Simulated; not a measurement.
An input:

Input:
```yaml
crystal:
  lattice:
    - [4.3108073171, 0.0, 0.0]
    - [-2.1554036586, 3.7332686475, 0.0]
    - [0.0, 0.0, 5.7898902716]
  atoms:
    - { symbol: Ba, position: [0.3333333333, 0.6666666667, 0.25] }
    - { symbol: Ba, position: [0.6666666667, 0.3333333333, 0.75] }
    - { symbol: F, position: [0.0, 0.0, 0.5] }
    - { symbol: F, position: [0.0, 0.0, 0.0] }
    - { symbol: F, position: [0.6666666667, 0.3333333333, 0.25] }
    - { symbol: F, position: [0.3333333333, 0.6666666667, 0.75] }
kpoints:
  mp_grid: { grid: [8, 8, 5] }
basis: { xc_grid: 2 }
hamiltonian:
  xc: lda
  pseudopotentials: { kind: paw }
scf:
  occupations: { method: gaussian, width: 0.01 }
relax:
  f_tol: 0.002
  max_steps: 60
  cell: { stress_tol: 0.015 }
output: { eigenvalues: true }
```

Problem. How many symmetry operations and irreducible k-points will the run report?

Solution. 24 operations, 30 of 320 k-points.

Problem. With a cutoff of 420 eV, how many plane waves at Γ?

Solution. 1813.

It took about 16 core-seconds (a rough figure) on shared server cores.

Space group P6_3/mmc. The workflow started from a Materials Project entry (that database holds measured and hypothetical structures alike); the Crystallography Open Database copy checked does not list it. It is not the phase usual at ambient conditions (space group No. 225). The cell was relaxed with LDA under the symmetry of its start; its stability against distortions is not shown here. Spin–orbit coupling is left out wherever it is not named.

Potentials: the later of the program's two PAW sets.

The program is a plane-wave DFT code.
